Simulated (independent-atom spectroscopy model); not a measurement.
**X-ray reflectivity of Zr / Ru / W / InP**

Model calculation of the specular X-ray reflectivity by Parratt recursion with Névot-Croce roughness and Henke factors; no beam divergence or background; θ is the grazing angle of incidence, not 2θ. Photon energy 8047.8 eV; layers from the top.

```csv
layer,density (g/cm³),thickness (nm),roughness of its top (nm)
Zr,5.79,5.67,0.39
Ru,11.06,6.44,0.93
W,18.89,4.34,0.3
InP,4.81,substrate,0.54
```

| θ (°) | log₁₀ R |
| --- | --- |
| 0.1 | -0.01 |
| 0.15 | -0.02 |
| 0.2 | -0.03 |
| 0.25 | -0.05 |
| 0.3 | -0.07 |
| 0.35 | -0.10 |
| 0.4 | -0.17 |
| 0.45 | -0.36 |
| 0.5 | -0.73 |
| 0.55 | -0.90 |
| 0.6 | -1.10 |
| 0.65 | -1.57 |
| 0.7 | -1.64 |
| 0.75 | -1.41 |
| 0.8 | -1.42 |
| 0.85 | -1.67 |
| 0.9 | -2.25 |
| 0.95 | -3.59 |
| 1 | -2.95 |
| 1.05 | -2.75 |
| 1.1 | -3.05 |
| 1.15 | -4.25 |
| 1.2 | -3.76 |
| 1.25 | -3.26 |
| 1.3 | -3.32 |
| 1.35 | -3.82 |
| 1.4 | -3.85 |
| 1.45 | -3.29 |
| 1.5 | -3.07 |
| 1.55 | -3.11 |
| 1.6 | -3.38 |
| 1.65 | -3.91 |
| 1.7 | -4.17 |
| 1.75 | -3.81 |
| 1.8 | -3.69 |
| 1.85 | -3.82 |
| 1.9 | -4.22 |
| 1.95 | -5.15 |
| 2 | -5.78 |
| 2.05 | -5.03 |
| 2.1 | -5.08 |
| 2.15 | -5.24 |
| 2.2 | -4.89 |
| 2.25 | -4.62 |
| 2.3 | -4.59 |
| 2.35 | -4.81 |
| 2.4 | -5.35 |
| 2.45 | -5.42 |
| 2.5 | -4.90 |
| 2.55 | -4.69 |
| 2.6 | -4.71 |
| 2.65 | -4.93 |
| 2.7 | -5.39 |
| 2.75 | -5.96 |
| 2.8 | -5.65 |
| 2.85 | -5.38 |
| 2.9 | -5.35 |
| 2.95 | -5.48 |
| 3 | -5.74 |
| 3.05 | -6.15 |

The reflectivity stays below one half from 0.45° on. Away from its ends the grid shows 9 minima deeper than 0.02 in log₁₀ R, and log₁₀ R is -6.2 at 3.05°.
